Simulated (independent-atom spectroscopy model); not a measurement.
Electron backscattering and penetration of LaCrGe₃

Material: LaCrGe₃, density 7.07 g/cm³ (from a cell in the Crystallography Open Database). Simulated by single-scattering Monte Carlo in a thick homogeneous target (6000 tracks per energy, so values carry statistical noise): Dirac partial-wave elastic cross sections of free atoms and continuous slowing down by the Joy-Luo formula, without straggling or secondary electrons. Tracks are followed down to 3 % of the beam energy or 100 eV, whichever is larger.

Beam tilt 30° from the normal.

```
beam (keV)  backscatter coefficient  mean exit energy / beam energy  depth holding 99 % of tracks (nm)  median deposition depth (nm)  radius holding 90 % of exits (nm)
         2                     0.38                            0.71                                 40                            11                                 19
         3                     0.39                            0.71                                 69                            19                                 35
        15                     0.39                            0.73                                820                           240                                470
```

Run: 0.70 s of CPU time on 1 thread of Intel(R) Xeon(R) Processor @ 2.60GHz (shared host), peak memory 0.87 GiB.
